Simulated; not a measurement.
**Gradients around a point defect in SiC with boron replacing C**

Defect: boron replacing C, cell charge -1, 54 atoms; a supercell of SiC (zinc blende type, F-43m) built from a COD entry, with the ions relaxed around the defect (PBE).

```cif
data_Si27BC26
_symmetry_space_group_name_H-M 'F-43m'
_symmetry_Int_Tables_number 216
_cell_length_a 13.0740
_cell_length_b 13.0740
_cell_length_c 13.0740
_cell_angle_alpha 90.000
_cell_angle_beta 90.000
_cell_angle_gamma 90.000
loop_
_atom_site_label
_atom_site_type_symbol
_atom_site_symmetry_multiplicity
_atom_site_Wyckoff_symbol
_atom_site_fract_x
_atom_site_fract_y
_atom_site_fract_z
Si1 Si 16 e 0.4161 0.0839 0.4161
Si3 Si 24 g 0.7500 0.0829 0.7500
Si5 Si 48 h 0.7494 0.9166 0.5834
Si14 Si 4 d 0.7500 0.7500 0.7500
Si18 Si 16 e 0.0834 0.5834 0.9166
B B 4 a 0.5000 0.0000 0.5000
C29 C 48 h 0.6678 0.0003 0.6678
C32 C 16 e 0.8334 0.8334 0.6666
C36 C 16 e 0.1668 0.6668 0.8332
C42 C 24 f 0.0000 0.6667 0.0000
```

One atom of each set is listed; the run and its k-mesh use a cell of 54 atoms with edges of 9.24, 9.24, 9.24 Å.

Level of theory: DFT, PBE, plane waves and PAW (field gradients read without the response of the frozen cores, which leaves them typically 4 to 6 % off), scalar-relativistic, 420 eV cutoff, Γ-centred 3×3×3 k-points, Fermi–Dirac smearing 0.01 eV, cell charge -1.

C_Q = eQV_zz/h, which is 24.18 MHz for Q = 1 b and V_zz = 10²¹ V/m²; η = (V_xx − V_yy)/V_zz.

Moments used: Q(11B) = 40.59 mb. A dash for C_Q marks nuclei without such a moment.

(1) List the sites by distance from the defect with their parameters.

## Answers

(1) The run is not spin-polarised.

```csv
site,atoms alike,distance (Å),V_zz (10²¹ V/m²),η,C_Q (MHz)
B,1,0.00,0.00,–,0
Si1,4,1.90,-4.36,0.00,–
C29,12,3.10,-0.45,0.11,–
Si5,12,3.61,-0.36,0.55,–
C42,6,4.36,-0.026,0.81,–
Si3,6,4.75,0.68,0.27,–
C32,4,5.34,0.071,0.00,–
C36,4,5.34,0.062,0.00,–
Si18,4,5.66,-0.091,0.00,–
Si14,1,5.66,0.00,–,–
```

In the pure host every site is cubic and has no gradient, so all of these come from the defect and its images; values under about 0.05 can also be noise of the relaxation.

The impurity has 4 Si at 1.90 Å.

The defect repeats with the cell of 54 atoms, so it feels its images. Si3, C32, C36, Si18 and Si14 lie about as near to a second image as to the first, so V_zz and η there (zeros too) aren't those beside a lone defect. The relaxation keeps the site symmetry -43m of the start, so the impurity can't leave its site; a start off the site could end lower. A uniform background compensates the cell's charge.

Run time: the run behind this (54 atoms in its input) took 33 s of wall time on 4 threads of Intel Xeon Platinum 8375C (Ice Lake), with a peak memory of 2.2 GiB. Command: `dft run input.yaml --threads 4 --pin off --max-ram 8192MiB --backend cpu --events-out ev --progress --plain --runs-dir out`. The machine was shared, and the program was a development build.
